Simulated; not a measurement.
**Formation energy of RaS in the rocksalt structure**

Method: r²SCAN, scalar-relativistic; no spin polarisation; PAW, 600 eV, 6×6×6 k-mesh, Gaussian smearing of 0.05 eV; PAW files: the program's generated set soft_2.

The start was a prototype's sites filled with these elements, not a measured cell.

The structure is cubic, space group Fm-3m (No. 225). Conventional cell: a = 6.622 Å, b = 6.622 Å, c = 6.622 Å, α = 90.00°, β = 90.00°, γ = 90.00°. Ra (site symmetry m-3m) is surrounded by 6 S at 3.31 Å. S (site symmetry m-3m) has 6 Ra at 3.31 Å as nearest neighbours. (Neighbours are counted to 15 % beyond the shortest distance.)

The elements were computed in their standard states with the same datasets, cutoff and functional (metals past bismuth relaxed, though not below 94.5 % of their measured volumes, the rest of the way estimated from pressure and bulk modulus). Total energies depend on the potentials used, so only differences within one code and one set of settings carry meaning.

Energy of the relaxed cell (2 atoms, smearing extrapolated to zero): -16277.784 eV. Elements, in eV/atom: Ra -15367.428, S -905.817.

Q: What is the formation energy?

A: [-16277.784 − (1 × -15367.428 + 1 × -905.817)] / 2 = -2.27 eV/atom, or -219 kJ per mole of atoms.

The value is for 0 K, without zero-point energy. Uncorrected semilocal values for oxides, chalcogenides and halides often miss by tenths of an eV an atom. A negative value shows stability against the elements alone, not against other compounds or structures.

Bader charges against formal ones: Ra +1.50 (+2), S −1.50 (−2). The cations give up 75 % of the formal charge; Bader charges stay under formal ones because the anions' density reaches into the cations' basins.

Formal charges Ra²⁺, S²⁻ balance and leave closed shells on every ion, so a band insulator is expected, and the gap is 2.78 eV.

Semilocal functionals underestimate band gaps, commonly by a third or more. For elements this heavy, spin–orbit coupling would shift levels and gaps; it isn't included here.

Run times: 6 of the runs behind this (r2SCAN single point; inputs of 2 atoms) took 2.7 to 14 s of wall time each (median 3.1 s), on 2 threads of AMD EPYC 7R43 (Zen 3). Launch command: `dft run input.yaml --threads 2 --pin off --max-ram 3072MiB --backend cpu --events-out ev --progress --plain --runs-dir out`. The hosts were shared, so the times are rough. The program was a development build.
